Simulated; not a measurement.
Values for one crystal, relaxed and computed with DFT-r²SCAN with PAW potentials; other levels are named.

| Item | Result |
|---|---|
| Volume per atom | 22.93 Å³ |
| Electronic character | metallic (no gap) |
| Formation energy from the elements (no fitted shifts) | -12 kJ/mol-atom |
| Density of states at the Fermi level | 0.65 states/eV per atom (mean over ±0.08 eV) |

**Question.** Pick the material that matches.
A) Hf2Cu, MoSi2 or CaC2 type
B) AlRh, CsCl type
C) YCo, R-3m (Y on 6c, Co on 6c)
D) GaCo, CsCl type

**Answer.** C, YCo, R-3m (Y on 6c, Co on 6c)

The workflow started from a Materials Project entry (that database holds measured and hypothetical structures alike); the Crystallography Open Database copy checked does not list it. Its standing as an ambient phase is unchecked. The r²SCAN relaxation kept the symmetry of its start, as lowered by the spin order; whether a distortion lowers the energy is not shown. Spin order of the final state: ferrimagnetic, chosen from 2 collinear starts compared on coarse meshes (ties went to the first, and starts can fall back to one state), not a proven ground state. Other orbital occupations within this spin state were not tried. The references are the lowest solids computed at this level, not always the standard phases. Spin–orbit coupling is left out wherever it is not named.

Potentials: the later of the program's two PAW sets.
